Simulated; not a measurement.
Input:

Input:
```yaml
crystal:
  lattice:
    - [0.0, 2.59382, 2.59382]
    - [2.59382, 0.0, 2.59382]
    - [2.59382, 2.59382, 0.0]
  atoms:
    - { symbol: Ca, position: [0.0, 0.0, 0.0] }
    - { symbol: O, position: [0.25, 0.25, 0.25] }
kpoints:
  mp_grid: { grid: [8, 8, 8] }
basis: { xc_grid: 2 }
hamiltonian:
  xc: pbe
  pseudopotentials: { kind: paw }
scf:
  occupations: { method: gaussian, width: 0.05 }
relax:
  f_tol: 0.02
  max_steps: 150
  cell: {}
output: { eigenvalues: true }
```

Output (shortened):

```
Pseudopotential: Ca, paw, valence charge 10
Pseudopotential: O, paw, valence charge 6
Functional definition: PBE
Crystal: 2 atoms, lattice volume = 34.902 Å³
Basis set: ecut = 420 eV, 701 PW (Γ), exchange–correlation on 50×50×50 points (8 copies of the dense FFT grid, shifted against one another)
Bands: 12, of which v1, the nominal top of the filled ones, is band 8 counted from 1 (7 counted from 0)
Symmetry: 24 space group operations
Space group: F-43m (ITA 216), of the structure as read, at distance tolerance 3.3e-5 Å
k-points: 29 of 512 (time reversal used)
SCF iter   1: F=—  HF=-2387.352647 eV  |F-HF|=—  |Δ(HF+E_count)|=         —  Δρ=8.33e-4  dr2=1.13e-4  ethr=1.77e-3  ⟨swp⟩=7.1  Hψ=2537  notcnv=0
preconditioner: auto → none
SCF iter   2: F=—  HF=-2387.352872 eV  |F-HF|=—  |Δ(HF+E_count)|=   2.25e-4  Δρ=8.84e-4  dr2=2.48e-4  ethr=7.07e-7  ⟨swp⟩=2.4  Hψ=835  notcnv=0
SCF iter   3: F=—  HF=-2387.352936 eV  |F-HF|=—  |Δ(HF+E_count)|=   6.43e-5  Δρ=4.58e-4  dr2=5.73e-5  ethr=7.07e-7  ⟨swp⟩=2.0  Hψ=464  notcnv=0
SCF iter   4: F=—  HF=-2387.352995 eV  |F-HF|=—  |Δ(HF+E_count)|=   5.86e-5  Δρ=3.50e-4  dr2=3.97e-5  ethr=3.58e-7  ⟨swp⟩=1.9  Hψ=383  notcnv=0
SCF iter   5: F=—  HF=-2387.353003 eV  |F-HF|=—  |Δ(HF+E_count)|=   8.77e-6  Δρ=8.37e-5  dr2=2.43e-6  ethr=2.48e-7  ⟨swp⟩=2.0  Hψ=434  notcnv=0
SCF iter   6: F=—  HF=-2387.353004 eV  |F-HF|=—  |Δ(HF+E_count)|=   5.35e-7  Δρ=3.11e-5  dr2=3.61e-7  ethr=1.52e-8  ⟨swp⟩=2.0  Hψ=435  notcnv=0
SCF iter   7: F=-2387.353004 eV  HF=-2387.353004 eV  |F-HF|=4.30e-9  |Δ(HF+E_count)|=   5.39e-8  Δρ=3.69e-6  dr2=4.86e-9  ethr=6.25e-10  ⟨swp⟩=2.9  Hψ=1179  notcnv=0
SCF 1 converged in 7 iterations: F = -2387.353004 eV  dr2 = 4.86e-9
relax step   1: F+E_penalty+E_count = -2387.35300382 eV  Δ(F+E_penalty+E_count) = +0.000e0 eV  max|allowed force component| = 2.035e-16 eV/Å  Δτ_max = 0.0000 Å  P = +2.610 GPa  Ω = 34.902 Å³  (7 SCF iters, dr2 threshold 1.00e-7 eV, accepted)
Crystal: 2 atoms, lattice volume = 35.923 Å³
Basis set: ecut = 420 eV, 725 PW (Γ), exchange–correlation on 50×50×50 points (8 copies of the dense FFT grid, shifted against one another)
iter 1 solved again at ethr=8.54e-6 eV; its pass at ethr=3.10e-3 eV (dr2=1.37e-3 eV) is discarded
SCF iter   1: F=—  HF=-2387.359296 eV  |F-HF|=—  |Δ(HF+E_count)|=         —  Δρ=1.75e-3  dr2=1.29e-3  ethr=8.54e-6  ⟨swp⟩=1.0  Hψ=2592  notcnv=0
preconditioner: auto → none
SCF iter   2: F=—  HF=-2387.359292 eV  |F-HF|=—  |Δ(HF+E_count)|=   4.11e-6  Δρ=8.16e-4  dr2=2.30e-4  ethr=8.08e-6  ⟨swp⟩=3.0  Hψ=689  notcnv=0
SCF iter   3: F=—  HF=-2387.359421 eV  |F-HF|=—  |Δ(HF+E_count)|=   1.29e-4  Δρ=8.02e-4  dr2=2.29e-4  ethr=1.44e-6  ⟨swp⟩=2.6  Hψ=515  notcnv=0
SCF iter   4: F=—  HF=-2387.359412 eV  |F-HF|=—  |Δ(HF+E_count)|=   8.98e-6  Δρ=1.86e-4  dr2=7.81e-6  ethr=1.43e-6  ⟨swp⟩=2.0  Hψ=438  notcnv=0
SCF iter   5: F=—  HF=-2387.359384 eV  |F-HF|=—  |Δ(HF+E_count)|=   2.80e-5  Δρ=2.93e-5  dr2=1.82e-7  ethr=1.25e-9  ⟨swp⟩=4.0  Hψ=1947  notcnv=0
SCF iter   6: F=-2387.359384 eV  HF=-2387.359384 eV  |F-HF|=6.14e-10  |Δ(HF+E_count)|=   3.73e-7  Δρ=3.11e-6  dr2=1.72e-9  ethr=1.14e-9  ⟨swp⟩=2.0  Hψ=1234  notcnv=0
SCF 2 converged in 6 iterations: F = -2387.359384 eV  dr2 = 1.72e-9
relax step   2: F+E_penalty+E_count = -2387.35938408 eV  Δ(F+E_penalty+E_count) = -6.380e-3 eV  max|allowed force component| = 5.551e-17 eV/Å  Δτ_max = 0.0000 Å  P = +0.132 GPa  Ω = 35.923 Å³  energy of the carried Pulay correction = -2.190e-3 eV  (6 SCF …
Crystal: 2 atoms, lattice volume = 35.980 Å³
iter 1 solved again at ethr=2.54e-8 eV; its pass at ethr=3.10e-3 eV (dr2=4.06e-6 eV) is discarded
SCF iter   1: F=—  HF=-2387.359329 eV  |F-HF|=—  |Δ(HF+E_count)|=         —  Δρ=9.26e-5  dr2=3.56e-6  ethr=2.54e-8  ⟨swp⟩=2.2  Hψ=2497  notcnv=0
preconditioner: auto → none
SCF iter   2: F=—  HF=-2387.359289 eV  |F-HF|=—  |Δ(HF+E_count)|=   4.03e-5  Δρ=4.39e-5  dr2=6.72e-7  ethr=2.23e-8  ⟨swp⟩=2.0  Hψ=551  notcnv=0
SCF iter   3: F=—  HF=-2387.359289 eV  |F-HF|=—  |Δ(HF+E_count)|=   3.71e-7  Δρ=4.37e-5  dr2=6.86e-7  ethr=4.20e-9  ⟨swp⟩=2.6  Hψ=512  notcnv=0
SCF iter   4: F=-2387.359289 eV  HF=-2387.359289 eV  |F-HF|=2.08e-8  |Δ(HF+E_count)|=   3.18e-8  Δρ=9.72e-6  dr2=2.10e-8  ethr=2.74e-10  ⟨swp⟩=3.0  Hψ=1247  notcnv=0
SCF 3 converged in 4 iterations: F = -2387.359289 eV  dr2 = 2.10e-8
relax step   3: F+E_penalty+E_count = -2387.35928932 eV  Δ(F+E_penalty+E_count) = +9.476e-5 eV  max|allowed force component| = 7.401e-17 eV/Å  Δτ_max = 0.0000 Å  P = +0.004 GPa  Ω = 35.980 Å³  energy of the carried Pulay correction = -2.309e-3 eV  (4 SCF …
Crystal: 2 atoms, lattice volume = 35.980 Å³
iter 1 solved again at ethr=1.95e-6 eV; its pass at ethr=3.10e-3 eV (dr2=3.11e-4 eV) is discarded
SCF iter   1: F=—  HF=-2387.362215 eV  |F-HF|=—  |Δ(HF+E_count)|=         —  Δρ=2.37e-4  dr2=3.19e-6  ethr=1.95e-6  ⟨swp⟩=2.1  Hψ=3262  notcnv=0
preconditioner: auto → none
SCF iter   2: F=—  HF=-2387.362198 eV  |F-HF|=—  |Δ(HF+E_count)|=   1.67e-5  Δρ=1.18e-4  dr2=2.20e-6  ethr=1.99e-8  ⟨swp⟩=2.6  Hψ=571  notcnv=0
SCF iter   3: F=—  HF=-2387.362202 eV  |F-HF|=—  |Δ(HF+E_count)|=   3.78e-6  Δρ=7.80e-5  dr2=7.69e-7  ethr=1.38e-8  ⟨swp⟩=2.0  Hψ=447  notcnv=0
SCF iter   4: F=—  HF=-2387.362204 eV  |F-HF|=—  |Δ(HF+E_count)|=   1.79e-6  Δρ=8.47e-6  dr2=7.23e-9  ethr=4.81e-9  ⟨swp⟩=2.0  Hψ=464  notcnv=0
SCF iter   5: F=—  HF=-2387.362204 eV  |F-HF|=—  |Δ(HF+E_count)|=   2.31e-8  Δρ=2.13e-6  dr2=4.41e-10  ethr=4.52e-11  ⟨swp⟩=2.0  Hψ=435  notcnv=0
SCF iter   6: F=-2387.362204 eV  HF=-2387.362204 eV  |F-HF|=1.00e-11  |Δ(HF+E_count)|=   1.99e-9  Δρ=1.58e-7  dr2=3.69e-12  ethr=1.00e-12  ⟨swp⟩=4.0  Hψ=1633  notcnv=0
SCF 4 converged in 6 iterations: F = -2387.362204 eV  dr2 = 3.69e-12
relax step   4: F+E_penalty+E_count = -2387.36220370 eV  Δ(F+E_penalty+E_count) = -2.914e-3 eV  max|allowed force component| = 8.789e-17 eV/Å  Δτ_max = 0.0000 Å  P = +0.140 GPa  Ω = 35.980 Å³  stress off target by 1.40e-1 GPa  SCF on the basis re-selected at …
basis re-selected at this cell: Δ(F+E_penalty+E_count) = -2.914e-3 eV, ΔP = +0.136 GPa vs the last step
Crystal: 2 atoms, lattice volume = 36.041 Å³
iter 1 solved again at ethr=3.09e-8 eV; its pass at ethr=3.10e-3 eV (dr2=4.95e-6 eV) is discarded
SCF iter   1: F=—  HF=-2387.362142 eV  |F-HF|=—  |Δ(HF+E_count)|=         —  Δρ=9.97e-5  dr2=4.30e-6  ethr=3.09e-8  ⟨swp⟩=2.1  Hψ=2494  notcnv=0
preconditioner: auto → none
SCF iter   2: F=—  HF=-2387.362102 eV  |F-HF|=—  |Δ(HF+E_count)|=   3.96e-5  Δρ=4.71e-5  dr2=7.76e-7  ethr=2.69e-8  ⟨swp⟩=2.0  Hψ=551  notcnv=0
SCF iter   3: F=—  HF=-2387.362103 eV  |F-HF|=—  |Δ(HF+E_count)|=   4.93e-7  Δρ=5.06e-5  dr2=9.24e-7  ethr=4.85e-9  ⟨swp⟩=2.5  Hψ=506  notcnv=0
SCF iter   4: F=-2387.362103 eV  HF=-2387.362103 eV  |F-HF|=2.42e-8  |Δ(HF+E_count)|=   8.87e-8  Δρ=1.13e-5  dr2=2.76e-8  ethr=3.06e-10  ⟨swp⟩=3.0  Hψ=1251  notcnv=0
SCF 5 converged in 4 iterations: F = -2387.362103 eV  dr2 = 2.76e-8
relax step   5: F+E_penalty+E_count = -2387.36210264 eV  Δ(F+E_penalty+E_count) = +1.011e-4 eV  max|allowed force component| = 8.789e-17 eV/Å  Δτ_max = 0.0000 Å  P = +0.006 GPa  Ω = 36.041 Å³  energy of the carried Pulay correction = -1.293e-4 eV  (4 SCF …
Crystal: 2 atoms, lattice volume = 36.041 Å³
iter 1 solved again at ethr=1.88e-6 eV; its pass at ethr=3.10e-3 eV (dr2=3.01e-4 eV) is discarded
SCF iter   1: F=—  HF=-2387.362106 eV  |F-HF|=—  |Δ(HF+E_count)|=         —  Δρ=7.85e-5  dr2=7.23e-8  ethr=1.88e-6  ⟨swp⟩=2.1  Hψ=3258  notcnv=0
preconditioner: auto → none
SCF iter   2: F=—  HF=-2387.362121 eV  |F-HF|=—  |Δ(HF+E_count)|=   1.49e-5  Δρ=3.92e-5  dr2=2.26e-8  ethr=4.52e-10  ⟨swp⟩=2.9  Hψ=628  notcnv=0
SCF iter   3: F=—  HF=-2387.362137 eV  |F-HF|=—  |Δ(HF+E_count)|=   1.60e-5  Δρ=1.31e-5  dr2=3.85e-9  ethr=1.41e-10  ⟨swp⟩=2.8  Hψ=561  notcnv=0
SCF iter   4: F=—  HF=-2387.362139 eV  |F-HF|=—  |Δ(HF+E_count)|=   1.99e-6  Δρ=4.83e-6  dr2=7.83e-9  ethr=2.41e-11  ⟨swp⟩=2.9  Hψ=618  notcnv=0
SCF iter   5: F=—  HF=-2387.362139 eV  |F-HF|=—  |Δ(HF+E_count)|=   1.58e-8  Δρ=1.20e-6  dr2=7.01e-11  ethr=2.41e-11  ⟨swp⟩=2.0  Hψ=464  notcnv=0
SCF iter   6: F=-2387.362139 eV  HF=-2387.362139 eV  |F-HF|=1.68e-10  |Δ(HF+E_count)|=   1.42e-8  Δρ=1.59e-7  dr2=4.10e-12  ethr=1.00e-12  ⟨swp⟩=5.0  Hψ=1346  notcnv=0
SCF 6 converged in 6 iterations: F = -2387.362139 eV  dr2 = 4.10e-12
relax step   6: F+E_penalty+E_count = -2387.36213880 eV  Δ(F+E_penalty+E_count) = -3.616e-5 eV  max|allowed force component| = 4.395e-17 eV/Å  Δτ_max = 0.0000 Å  P = +0.009 GPa  Ω = 36.041 Å³  stress off target by 9.03e-3 GPa  SCF on the basis re-selected at …
basis re-selected at this cell: Δ(F+E_penalty+E_count) = -3.616e-5 eV, ΔP = +0.003 GPa vs the last step
the relaxation is at rest under the 24 symmetry operations that the run kept from its start: a minimum is not shown …
SCF converged after 6 iterations
Free energy (F): -2387.362139 eV
Harris-Foulkes:  -2387.362139 eV  (|F-HF|=1.68e-10)
Internal energy: -2387.362139 eV  (E = F + TS)
E sigma→0 (E₀):  -2387.362139 eV
Fermi energy:    6.162740 eV
--- Per-component energies (eV) ---
  E_band       = -144.054304
  E_kinetic    = 455.376150
  E_local      = -1130.603344  (includes V_loc(G=0)·N_el)
  E_nonlocal   = 111.647380
  E_hartree    = 393.573864
  E_xc         = -212.758440
  E_vxc        = -267.577668  (∫ρ·V_xc dr)
  E_paw        = -1016.280955  (= ΣΔE_a)
  E_vpaw       = -100.046989  (= ΣTr[D̂ρ^β])
  E_aug_tail   = 0.002405  (compensation charges beyond the density's cutoff)
  E_ewald      = -988.319199
  E_smearing   =  0.000000  (= −TS)
  E_closure    =  0.000000  (closes the sum)
  Σ components = -2387.362139   (vs F -2387.362139, Δ=0.00e0)
  [band-id]    e_kinetic+e_local+e_nonlocal+2·e_hartree+e_vxc+e_vpaw+e_augmentation_tail = -144.054337   (vs E_band -144.054304, Δ=-3.34e-5)
--- Forces (eV/Å), atoms counted from 1 ---
  atom   1  Ca     0.00000000     0.00000000     0.00000000
  atom   2  O      0.00000000     0.00000000     0.00000000
  max |Σ_I F_I| component: 5.09e-17 eV/Å
--- Stress (GPa, compression-positive) ---
        0.009032       0.000000       0.000000
        0.000000       0.009032       0.000000
        0.000000       0.000000       0.009032
  P = ⅓ Tr σ = 0.0090 GPa (0.090 kbar)
--- Band table (eV; the first three rows and the last of 29) ---
  k-point 0: bands = ["-32.7059", "-13.6496", "-13.6496", "-13.6496", "-10.2298", "3.9349", "3.9349", "3.9349", "7.7991", "12.4290", "12.4290", "14.0107"]
  k-point 1: bands = ["-32.6998", "-13.7593", "-13.6569", "-13.6569", "-10.1218", "3.7632", "3.9766", "3.9766", "8.3380", "12.2626", "12.2626", "13.7870"]
  k-point 2: bands = ["-32.6852", "-13.9982", "-13.6747", "-13.6747", "-9.8925", "3.5467", "4.0702", "4.0702", "9.4525", "12.0952", "12.0952", "13.3388"]
  k-point 28: bands = ["-32.6508", "-14.2936", "-13.8538", "-13.7822", "-9.4297", "3.7049", "3.9770", "4.5244", "9.4661", "10.9249", "12.9834", "13.6402"]
--- Relaxed structure (4 steps of the walk, 4 accepted, 2 SCFs on fresh bases) ---
  F+E_penalty+E_count = -2387.36213880 eV   max|allowed force component| = 4.395e-17 eV/Å   (the final SCF, on the basis selected at the relaxed cell)
  cell:  # Å, volume = 36.0414 Å³
    - [0.0, 2.6217451001071908, 2.6217451001071908]
    - [2.6217451001071908, 0.0, 2.6217451001071908]
    - [2.6217451001071908, 2.6217451001071908, 0.0]
  atoms:
    - { symbol: Ca, position: [0.0, 0.0, 0.0] }
    - { symbol: O, position: [0.25, 0.25, 0.25] }
```

Cost: very roughly 11 core-seconds on shared cores.

The start of the workflow was typed in or built on a structure type; neither database checked (COD, Materials Project) lists it. It is not the phase usual at ambient conditions (space group No. 225). The PBE relaxation kept the symmetry of its start; its stability against distortions is not shown here.

Potentials: the later of the program's two PAW sets.

The program is a plane-wave DFT code.
